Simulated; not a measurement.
Input and command of a plane-wave DFT calculation:

```yaml
crystal:
  lattice:
    - [6.5307994233, 0.0, 0.0]
    - [-3.2653997116, 5.6558382075, 0.0]
    - [0.0, 0.0, 4.0866184182]
  atoms:
    - { symbol: Rb, position: [0.5, 0.0, 0.5] }
    - { symbol: Rb, position: [0.5, 0.5, 0.5] }
    - { symbol: Rb, position: [0.0, 0.5, 0.5] }
    - { symbol: Ni, position: [0.0, 0.0, 0.0], spin: 2.0 }
    - { symbol: O, position: [0.3333333333, 0.6666666667, 0.0] }
    - { symbol: O, position: [0.6666666667, 0.3333333333, 0.0] }
basis:
  ecutwfc: 420
kpoints:
  mp_grid: { grid: [3, 3, 4] }
hamiltonian:
  xc: pbe
scf:
  occupations: { method: gaussian, width: 0.1 }
  lower_state_search: "off"
output:
  forces: true
  stress: true
  eigenvalues: true
  populations: true
magnetization:
  spin_polarized: true
```

```bash
dft run input.yaml --threads 1 --pin off --max-ram 2560MiB --backend cpu --events-out ev --progress --plain --runs-dir out
```

Processor: Arm Neoverse V2, 1 thread, on a host shared with other jobs.

Task: Estimate time, memory and problem size.

Result: About 16 s on 1 thread of Arm Neoverse V2, with other jobs on the host, peak memory 0.43 GiB. It solves 36 bands at 9 k points (the mesh reduced by symmetry) with about 2917 plane waves, in 28 SCF iterations.
